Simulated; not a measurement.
Field gradients at the nuclei in ZnP4H16N2O16

The cell is a computed structure from the Materials Project (it need not be an observed phase).

```
Zn H P N O
1.0
     7.14772    0.00000    0.00000
     0.03231    7.41920    0.00000
     2.54038    1.25140    7.30922
Zn H P N O
1 16 4 2 16
Cartesian
  0.0162 3.7096 0.0000
  3.8911 2.5028 2.4020
  5.8293 6.1678 4.9073
  4.2287 2.4738 0.7324
  5.4917 6.1968 6.5768
  2.7741 3.1335 1.2859
  6.6888 7.2091 5.9263
  7.1819 2.6476 2.5400
  2.5385 6.0230 4.7693
  3.0316 1.4615 1.3830
  2.9172 7.1847 5.8047
  1.8211 7.2920 0.1658
  7.8993 1.3786 7.1434
  4.1980 5.9174 3.0898
  5.5224 2.7532 4.2194
  6.9463 5.5371 6.0233
  6.8032 1.4859 1.5045
  1.8587 5.8569 1.8816
  7.8617 2.8137 5.4276
  6.0707 6.1340 1.8884
  3.6497 2.5366 5.4208
  3.4843 2.3921 1.4493
  6.2361 6.2785 5.8599
  7.5510 6.0932 2.5531
  2.4249 6.3255 5.7068
  7.2955 2.3451 1.6025
  6.9395 3.0192 4.2484
  7.4782 1.4791 6.1736
  7.9514 3.9545 6.4387
  2.2423 7.1915 1.1357
  2.1694 2.5774 4.7561
  5.9250 7.4692 1.1637
  3.7954 1.2014 6.1455
  5.2230 6.1223 3.2165
  4.4974 2.5483 4.0928
  5.8172 4.9066 1.0469
  3.9032 3.7640 6.2623
  2.7809 5.6514 3.0608
  1.7690 4.7161 0.8705
```

Sites (sets of like atoms) are named by element and the number of their first atom in this list.

The numbers come from a DFT calculation (r2SCAN, plane waves and PAW, scalar-relativistic, 500 eV cutoff, Γ-centred 4×4×4 k-points, Fermi–Dirac smearing 0.02 eV).

V_zz is the principal component of the electric field gradient with the largest magnitude, η = (V_xx − V_yy)/V_zz and C_Q = eQV_zz/h. Directions are in the Cartesian axes of the cell vectors above, for the atom listed; none is given where the gradient is under 0.02 or η is above 0.95.

| site | first atom | first shell | V_zz (10²¹ V/m²) | η | direction of V_zz (x, y, z) |
| --- | --- | --- | --- | --- | --- |
| Zn | 1 | 6 O at 2.08–2.20 Å | 4.12 | 0.09 | 0.77 0.54 0.34 |
| H2 | 2 | 1 N at 1.04 Å; also 1 O at 1.80 Å | 2.52 | 0.02 | 0.40 0.11 0.91 |
| H4 | 4 | 1 N at 1.04 Å; also 1 O at 2.00 Å | 2.74 | 0.01 | 0.72 0.07 -0.69 |
| H6 | 6 | 1 N at 1.04 Å; also 1 O at 1.92 Å | 2.63 | 0.01 | -0.69 0.71 -0.15 |
| H7 | 7 | 1 N at 1.04 Å; also 1 O at 1.89 Å | 2.70 | 0.02 | 0.44 0.90 0.07 |
| H8 | 8 | 1 O at 0.99 Å; also 1 O at 1.77 Å | 3.11 | 0.13 | -0.11 0.33 0.94 |
| H11 | 11 | 1 O at 1.00 Å; also 1 O at 1.73 Å | 2.97 | 0.15 | 0.49 0.87 0.11 |
| H12 | 12 | 1 O at 1.06 Å; also 1 O at 1.43 Å | 1.36 | 0.25 | 0.39 -0.10 0.91 |
| H14 | 14 | 1 O at 1.05 Å; also 1 O at 1.44 Å | 1.54 | 0.24 | 0.97 0.19 0.11 |
| P18 | 18 | 4 O at 1.51–1.62 Å | 5.18 | 0.90 | 0.88 0.01 -0.47 |
| P20 | 20 | 4 O at 1.51–1.62 Å | 5.27 | 0.83 | 0.96 -0.03 0.29 |
| N | 22 | 4 H at 1.04 Å | 0.42 | 1.00 | – |
| O24 | 24 | 2 P at 1.62 Å, angle 131° | 13.31 | 0.52 | 1.00 -0.10 -0.01 |
| O25 | 25 | 2 H at 0.99–1.00 Å, 1 Zn at 2.11 Å | -13.80 | 0.67 | 0.90 -0.42 0.14 |
| O27 | 27 | 1 P at 1.51 Å; also 2 H at 1.44–1.77 Å | 9.29 | 0.32 | 0.66 -0.08 0.75 |
| O28 | 28 | 1 H at 1.06 Å, 1 P at 1.58 Å, angle 115°; also 1 H at 1.89 Å | 10.83 | 0.82 | -0.01 -0.65 0.76 |
| O29 | 29 | 1 P at 1.53 Å, 1 Zn at 2.20 Å; also 2 H at 1.92–2.00 Å | 8.86 | 0.29 | 0.12 0.73 0.67 |
| O32 | 32 | 1 P at 1.53 Å; also 2 H at 1.43–1.73 Å | 9.03 | 0.35 | -0.12 0.83 -0.54 |
| O34 | 34 | 1 H at 1.05 Å, 1 P at 1.58 Å; also 1 H at 1.80 Å | -11.15 | 0.99 | – |
| O36 | 36 | 1 P at 1.51 Å, 1 Zn at 2.08 Å, angle 130° | 9.07 | 0.55 | 0.03 0.82 0.57 |

At H2, H4, H6 and H7 V_zz points along its bond to N (within 1°) in each case. At H8, H11, H12 and H14 V_zz points along its bond to O (within 2°) in each case. At O27 and O32 V_zz points along its bond to P (within 5°) in each case.

At this cell the principal stresses reach 5 GPa in size with r2SCAN, which can matter for small gradients. The largest force is 0.6 eV/Å, so the atoms aren't at the calculated equilibrium and relaxing them would move these values. With these PAW files V_zz is typically within 2 to 3 % of all-electron values, but misses above 10 % occur on Zn. The lattice is static: at room temperature ammonium and water may turn and average the couplings of their hydrogen. Where η is near 1 the sign of V_zz means little.

Hardware: 1 thread of Intel Xeon Processor @ 2.50GHz (Skylake/Cascade Lake) (x86_64; 62 cores open to the job, memory cap 3.0 GiB, no GPU), a shared host with a load of 0.9 a core. Wall time 10 min, CPU time 10 min, peak memory 2.3 GiB.
